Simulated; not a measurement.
# Hg, first-principles data

Hg:
```cif
data_Hg
_chemical_formula_sum 'Hg1'
_space_group_name_H-M_alt 'P 1'
_space_group_IT_number 1
_cell_length_a 3.20045
_cell_length_b 3.20045
_cell_length_c 3.20045
_cell_angle_alpha 109.490
_cell_angle_beta 109.490
_cell_angle_gamma 109.433
loop_
_space_group_symop_operation_xyz
  'x, y, z'
loop_
_atom_site_label
_atom_site_type_symbol
_atom_site_fract_x
_atom_site_fract_y
_atom_site_fract_z
_atom_site_occupancy
Hg1 Hg 0.00000 0.00000 0.00000 1
```

Space group Im-3m (No. 229), bcc (W type); conventional cell a = b = c = 3.6956 Å, α = β = γ = 90.00°.

Method: the unnamed program at the PBE+D3(BJ) level (PAW). Geometry: relaxed at this level of theory. Other levels are named where they apply.

**Cell and energy**

```json
{
 "volume_per_atom": "25.24 Å³",
 "density": "13.20 g/cm³"
}
```

**Electronic structure**

```json
{
 "electronic_character": "metallic (no gap)",
 "Density of states at the Fermi level": "0.21 states/eV per atom (mean over ±0.08 eV)"
}
```

The workflow started from a Materials Project entry (that database holds measured and hypothetical structures alike); the Crystallography Open Database copy checked does not list it. It is not the usual solid phase (space group No. 166). The PBE+D3(BJ) relaxation kept the symmetry of its start; its stability against distortions is not shown here. The substance is a gas or liquid at ambient conditions. The pairwise dispersion correction was not fitted to metals. Point labels and valley counts follow the cell and symmetry of the run, lower than the named group. Scalar-relativistic: spin–orbit coupling is off unless named, which matters more the heavier the elements.

Potentials: the later of the program's two PAW sets.
